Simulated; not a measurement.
**Trial inputs on LiTiCl₃**

All trials start from this input:

```yaml
crystal:
  lattice:
    - [5.05918, 0.0, 0.0]
    - [0.0, 5.05918, 0.0]
    - [0.0, 0.0, 4.860325]
  atoms:
    - { symbol: Li, position: [0.5, 0.5, 0.5] }
    - { symbol: Ti, position: [0.0, 0.0, 0.5], spin: 1.0 }
    - { symbol: Cl, position: [0.0, 0.5, 0.5] }
    - { symbol: Cl, position: [0.5, 0.0, 0.5] }
    - { symbol: Cl, position: [0.0, 0.0, 0.0] }
basis:
  ecutwfc: 420
kpoints:
  mp_grid: { grid: [4, 4, 4] }
hamiltonian:
  xc: pbe
scf:
  occupations: { method: gaussian, width: 0.1 }
  lower_state_search: "off"
output:
  forces: true
  stress: true
  eigenvalues: true
  populations: true
magnetization:
  spin_polarized: true
```

Command:

```bash
dft run input.yaml --threads 1 --pin off --max-ram 1331MiB --backend cpu --events-out ev --progress --plain --runs-dir out
```

The run converges in 13 SCF iterations on 18 irreducible k-points: pressure 0.72 GPa, no gap, cell moment 2.00 μB.

Settings here are deliberately varied, not converged. Each trial's input is given as a difference from the reference's; energies are extrapolated to zero smearing where there is one, and pressure is positive in compression. Charged cells sit in a uniform background, and their pressures hang on that convention.

Trial 1:

```diff
 crystal:
   atoms:
-    - { symbol: Ti, position: [0.0, 0.0, 0.5], spin: 1.0 }
+    - { symbol: Ti, position: [0.0, 0.0, 0.5], spin: 1.57 }
 kpoints:
-  mp_grid: { grid: [4, 4, 4] }
+  mp_grid: { grid: [1, 1, 1], shift: [0.25, 0.25, 0.25] }
```

The run converges in 28 SCF iterations on 1 irreducible k-point: energy 5.64 meV per atom above the reference, pressure 1.02 GPa, cell moment 2.00 μB.

Trial 2:

```diff
 crystal:
   atoms:
-    - { symbol: Ti, position: [0.0, 0.0, 0.5], spin: 1.0 }
+    - { symbol: Ti, position: [0.0, 0.0, 0.5], spin: 1.57 }
 kpoints:
-  mp_grid: { grid: [4, 4, 4] }
+  mp_grid: { grid: [1, 2, 3] }
+  band_path: { path: [[0, 0, 0], [0.5, 0, 0], [0.5, 0.5, 0.5]], npoints: 4 }
```

The run converges in 17 SCF iterations on 4 irreducible k-points: energy 105 meV per atom above the reference, pressure 1.70 GPa, no gap, cell moment 2.00 μB. It warns that the mesh lowers the symmetry.

Trial 3:

```diff
 crystal:
   atoms:
-    - { symbol: Ti, position: [0.0, 0.0, 0.5], spin: 1.0 }
+    - { symbol: Ti, position: [0.0, 0.0, 0.5], spin: 1.57 }
 scf:
-  occupations: { method: gaussian, width: 0.1 }
+  occupations: { method: fixed }
+  max_iter: 100
```

The program refuses the input:

```text
Error: inconsistent input (scf.occupations.method, magnetization): a σ = 0 step fill (method: fixed, or a smearing width below the step floor) with no hard lock on the total moment puts the same N_el/2 bands in each spin channel, which gives a total moment of zero, but the starting moments sum to +1.5700 μB …
```

Trial 4:

```diff
 crystal:
   atoms:
-    - { symbol: Ti, position: [0.0, 0.0, 0.5], spin: 1.0 }
+    - { symbol: Ti, position: [0.0, 0.0, 0.5], spin: 1.57 }
+total_charge: 2
 basis:
-  ecutwfc: 420
+  ecutwfc: "28 Ry"
```

It warns that the cutoff lies under the recommended one, 420 eV for these potentials; that the starting moments were lost.

Trial 5:

```diff
 crystal:
   atoms:
-    - { symbol: Ti, position: [0.0, 0.0, 0.5], spin: 1.0 }
+    - { symbol: Ti, position: [0.0, 0.0, 0.5], spin: 1.57 }
 basis:
-  ecutwfc: 420
+  ecutwfc: -300
+  ecutrho_ratio: 5
 hamiltonian:
-  xc: pbe
+  xc: lda
 scf:
+  max_iter: 3
+  convergence: { accept_max_iter: true }
```

The program refuses the input:

```text
Error: invalid value for `basis.ecutwfc`: must be finite and > 0; got -300 eV
```

Next try, with these keys changed back:

```diff
 basis:
-  ecutwfc: -300
+  ecutwfc: 420
```

It warns that the printed bands weren't solved further after the SCF. The run stops unconverged after 3 SCF iterations (the limit was accepted, so it prints numbers of an unconverged density).

Next try, with these keys changed back:

```diff
 scf:
-  max_iter: 3
-  convergence: { accept_max_iter: true }
+  max_iter: 57
```

The run converges in 15 SCF iterations on 18 irreducible k-points: pressure -3.05 GPa, no gap, cell moment 2.00 μB.

Trial 6:

```diff
 crystal:
   atoms:
-    - { symbol: Ti, position: [0.0, 0.0, 0.5], spin: 1.0 }
+    - { symbol: Ti, position: [0.0, 0.0, 0.5], spin: 1.57 }
 kpoints:
-  mp_grid: { grid: [4, 4, 4] }
+  mp_grid: { grid: [2, 2, 2] }
+  band_path: { path: ["Γ", Z9, X], npoints: 5 }
 scf:
+  max_iter: 91
```

The program refuses the input:

```text
Error: YAML parse error: error: line 16 column 22: kpoints.band_path.path[1]: unknown high-symmetry label `Z9` — for an off-label point use a fractional reciprocal coordinate `[kx, ky, kz]`, each a number such as 0.5 or 1/3
```

Next try, with these keys changed back:

```diff
 kpoints:
-  band_path: { path: ["Γ", Z9, X], npoints: 5 }
```

The run converges in 17 SCF iterations on 6 irreducible k-points: energy 13.3 meV per atom above the reference, pressure 1.18 GPa, no gap, cell moment 2.00 μB.